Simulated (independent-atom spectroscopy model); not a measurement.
## Angle-resolved photoemission from 10 nm SiO₂ on GaAs

Model calculation of the angle-resolved photoelectron peak ratio of a uniform film on a substrate, with effective attenuation lengths from TPP-2M inelastic mean free paths (nominal band gaps) corrected for elastic scattering by the single-scattering albedo, Dirac-Hartree-Slater cross sections, magic-angle geometry in the dipole approximation. Angles are from the surface normal. Film SiO₂ (2.06 g/cm³) on GaAs (5.32 g/cm³), photon energy 5414.7 eV, peaks Si 1s (film) and As 2p3/2 (substrate).

Attenuation lengths: 8.23 nm for the film peak in the film, 9.25 nm for the substrate peak in the film and 6.23 nm in the substrate.

The ratio is R = R∞·[1 − exp(−d/(L_f cos θ))]/exp(−d/(L_s cos θ)), with L_f and L_s the first two lengths and R∞ = 1.109 the ratio of the bulk signals, which holds the third.

```
emission angle (°)  film/substrate ratio
                 0                  2.30
                10                  2.36
                20                  2.54
                30                  2.92
                40                  3.62
                45                  4.20
                50                  5.06
                55                  6.43
```
